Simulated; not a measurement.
Data:

SiMo:
```xyz
2
Lattice="3.0198 0.0000 0.0000 0.0000 3.0198 0.0000 0.0000 0.0000 3.0198" Properties=species:S:1:pos:R:3 pbc="T T T"
Mo     0.0000     0.0000     0.0000
Si     1.5099     1.5099     1.5099
```

This is the PBEsol-relaxed structure.

Problem. All from the unnamed program at the PBEsol level (PAW), unless another level is named. Predict the highest zone-centre frequency.

Solution. 8.68 THz.

Problem. Next, the Hill bulk and shear moduli?

Solution. 227 and 63.9 GPa.

Space group Pm-3m (CsCl type). A made-up cell: these elements were put on the sites of a structure type; neither database checked (COD, Materials Project) lists it. Its standing as an ambient phase is unchecked. The cell was relaxed with PBEsol under the symmetry of its start; its stability against distortions is not shown here. No spin polarisation was allowed. As this level gives no gap, shear constants depend on the k-mesh and smearing (Fermi–Dirac, 0.1 eV here). As this level gives no gap, phonon frequencies hold no LO–TO term and depend on the k-mesh and smearing (Fermi–Dirac, 0.1 eV here).

Potentials: the earlier of the program's two PAW sets. The files were generated under PBE; for other functionals the program regenerates the frozen cores, and for LDA and PBEsol the local potential too.
